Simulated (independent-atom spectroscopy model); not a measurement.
**X-ray reflectivity of IrO₂ / GaAs**

Calculated: specular X-ray reflectivity by Parratt recursion with Névot-Croce roughness and Henke factors; no beam divergence or background; θ is the grazing angle of incidence, not 2θ. Photon energy 8047.8 eV; layers from the top.

```csv
layer,density (g/cm³),thickness (nm),roughness of its top (nm)
IrO₂,11.45,2.68,0.25
GaAs,5.32,substrate,0.58
```

(θ (°), log₁₀ R): (0.100, -0.02), (0.150, -0.03), (0.200, -0.04), (0.250, -0.06), (0.300, -0.11), (0.350, -0.56), (0.400, -0.79), (0.450, -0.97), (0.500, -1.12), (0.550, -1.26), (0.600, -1.38), (0.650, -1.50), (0.700, -1.62), (0.750, -1.73), (0.800, -1.85), (0.850, -1.96), (0.900, -2.08), (0.950, -2.19), (1.000, -2.31), (1.050, -2.43), (1.100, -2.55), (1.150, -2.68), (1.200, -2.81), (1.250, -2.93), (1.300, -3.07), (1.350, -3.20), (1.400, -3.33), (1.450, -3.45), (1.500, -3.57), (1.550, -3.68), (1.600, -3.78), (1.650, -3.86), (1.700, -3.92), (1.750, -3.97), (1.800, -4.00), (1.850, -4.03), (1.900, -4.05), (1.950, -4.07), (2.000, -4.10), (2.050, -4.12), (2.100, -4.15), (2.150, -4.18), (2.200, -4.21), (2.250, -4.25), (2.300, -4.29), (2.350, -4.33), (2.400, -4.38), (2.450, -4.43), (2.500, -4.48), (2.550, -4.53)

The reflectivity stays below one half from 0.35° on. Away from its ends the grid shows no minima deeper than 0.02 in log₁₀ R, and log₁₀ R is -4.5 at 2.55°.
